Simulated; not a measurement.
B$_{4}$C, idealised ordering with all-boron icosahedra and C–C–C chains (real boron carbide has mostly C–B–C chains, with carbon also in the icosahedra):
Space group R-3m, hexagonal axes (No. 166); a = 5.617 Å, b = 5.617 Å, c = 12.060 Å, α = 90.00°, β = 90.00°, γ = 120.00°

```
atom  site  symmetry       x       y       z
----  ----  --------  ------  ------  ------
B      18h        .m  0.1677  0.3354  0.0261
B      18h        .m  0.2158  0.1079  0.1138
C       6c        3m  0.0000  0.0000  0.3896
C       3b       -3m  0.0000  0.0000  0.5000
```
(The calculation used a cell of 15 atoms; values per cell refer to that cell.)

Relaxed at zero pressure with PBEsol (plane waves, PAW).

The volume is lowered by 9 % and shape and atoms relax at that volume. What pressure results, and how do the axes share the change?

26.0 GPa; a -3.0 %, b -3.0 %, c -3.3 %; the energy rises by 50 meV/atom.

The gap sampled on the k-mesh is 1.47 eV before. And after?

1.42 eV.

Give the new structure.


Space group R-3m, hexagonal axes (No. 166); a = b = 5.4485 Å, c = 11.6628 Å, α = β = 90.00°, γ = 120.00°

```csv
atom,site,symmetry,x,y,z
B,18h,.m,0.1684,0.3367,0.0260
B,18h,.m,0.2155,0.1077,0.1146
C,6c,3m,0.0000,0.0000,0.3872
C,3b,-3m,0.0000,0.0000,0.5000
```

The phase is kept; no other phase was compared at this pressure.

The first step of the workflow began from a Materials Project structure, an idealised ordering; the Crystallography Open Database copy checked does not list it. Whether it is the stable phase at ambient conditions was not checked. The cell was relaxed with PBEsol under the symmetry of its start; phonons on a q-mesh show no instability.

Potentials: the earlier of the program's two PAW sets. The files were generated under PBE; for other functionals the program regenerates the frozen cores, and for LDA and PBEsol the local potential too.
